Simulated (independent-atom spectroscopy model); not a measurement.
**Ti₂InC: microprobe k-ratios**

Material: Ti₂InC, density 6.145 g/cm³ (from a DFT-relaxed cell). Simulated microprobe data: single-scattering Monte Carlo (8000 tracks, Dirac elastic cross sections, Joy-Luo stopping), k-ratios against notional pure-element standards, absorption on the way out, no fluorescence or Coster-Kronig feeding. H to Be give no line. Absorption of lines under 1 keV comes from tables that are poor there, so their k-ratios are uncertain by tens of per cent; lines near an edge of the matrix are ill-defined too.

Beam 10 keV at normal incidence, take-off angle 40°.

```
 line  mass share (%)  k-ratio  k / mass fraction  escaping fraction  mean depth (nm)
Ti Kα            43.0    0.440               1.02               0.94              110
In Lα            51.6    0.467               0.91               0.96              120
 C Kα             5.4   0.0528               0.98               0.46              160
```

Run: 0.42 s of CPU time on 1 thread of Intel(R) Xeon(R) Processor @ 2.60GHz (shared host), peak memory 0.87 GiB. The time includes the standards where they had not yet been cached.
